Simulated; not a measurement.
**From formation energies to a reaction energy: Sn3TePt**

Level of theory: DFT PBE, scalar-relativistic, plane waves, PAW. Settings: cutoff 420 eV, Γ-centred meshes spaced at most about 0.3 Å⁻¹, and about 0.25 Å⁻¹ or finer for metals (2π included), Gaussian smearing. No spin polarisation.

Formation energies are uncorrected and refer to the elements' standard structures at the same level. The references include grey tin.

Temperature and zero-point effects are left out. These runs have no spin–orbit coupling, which can matter for Pt and Te. The reference form of Te is held partly by dispersion forces, which this level lacks.

A trial structure of Sn3TePt (reached from: random cell; relaxed: space group R-3m (No. 166), a = 5.999 Å, c = 16.013 Å) has a formation energy of 0.211 eV/atom. At its composition the lowest mixture among the elements and 13 reference phases computed alike (others may be missing) consists of these:

```csv
phase,source,ΔE_f (eV/atom)
Sn2Pt (Fm-3m),COD,-0.443
SnTe (Fm-3m),Materials Project,-0.288
```

Q: Write the balanced decomposition and find its energy per atom, per formula unit and per mole of formula units.

A: Balancing Sn, Te and Pt gives Sn3TePt → Sn2Pt + SnTe. The left side holds 5 atoms, and the products take 3/5 (Sn2Pt) and 2/5 (SnTe) of them. The mixture therefore lies at 3/5 × (-0.443) + 2/5 × (-0.288) = -0.381 eV/atom. The reaction energy is -0.381 − (0.211) = -0.592 eV/atom. Times 5 atoms that is -2.960 eV per Sn3TePt, and times 96.485 it is -286 kJ per mole of Sn3TePt. Decomposition is downhill, so the trial structure is unstable against this mixture.
